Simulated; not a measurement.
hypothetical YbSi$_{2}$ (fluorite)

```xyz
3
Lattice="0.0000 3.2159 3.2159 3.2159 0.0000 3.2159 3.2159 3.2159 0.0000" Properties=species:S:1:pos:R:3 pbc="T T T"
Yb     0.0000     0.0000     0.0000
Si     1.6080     1.6080     1.6080
Si     4.8239     4.8239     4.8239
```

The volume is varied about the relaxed value V₀ at fixed cell shape. Symmetry pins the atoms to their sites.

Level of theory: r2SCAN (plane waves to 500 eV, PAW, scalar-relativistic). k mesh 13×13×13 (Γ-centred), Fermi-Dirac smearing 0.05 eV. Energies are smeared free energies. Compression counts positive. The PAW data are the program's earlier set. YbSi2 is run without spin polarisation. YbSi2 was placed on the fluorite prototype; in this space group it isn't among the measured cells at hand, so it is a hypothetical phase, unless it forms under other conditions. YbSi2 was relaxed with its symmetry unable to fall. The f-shell state is unchecked: a lower one may exist. The zero of ΔE is the relaxed starting cell. The last digit holds for this mesh only.

| V (Å³/atom) | ΔE (meV/atom) |
|---|---|
| 18.625 | 126.0 |
| 19.512 | 66.0 |
| 20.399 | 27.3 |
| 21.286 | 6.4 |
| 22.173 | 0.0 |
| 23.060 | 5.6 |
| 23.947 | 20.9 |
| 24.834 | withheld |
| 25.720 | 74.3 |

Q: Fit a third-order Birch-Murnaghan form (E₀, V₀, B₀, B₀′ free) to the given rows and predict ΔE at V = 24.834.

A: Least squares on the 8 given rows: ΔE = E₀ + (9V₀B₀/16)·y²·[2 + (B₀′ − 4)y], y = (V₀/V)^(2/3) − 1, with V₀ = 22.178 Å³/atom, B₀ = 53.56 GPa (160.2 GPa = 1 eV/Å³; the term in eV is multiplied by 1000), B₀′ = 3.86, E₀ = 0.04 meV/atom; root-mean-square residual 0.06 meV/atom. At 24.834 the fit gives 44.3 meV/atom; the calculation gives 44.3 meV/atom, the same to the digits shown. For the pressure the fit gives -4.9 GPa against the computed -4.9 GPa.

(Under strain, the slope of the energy per volume gives the stress and its curvature an elastic modulus.)
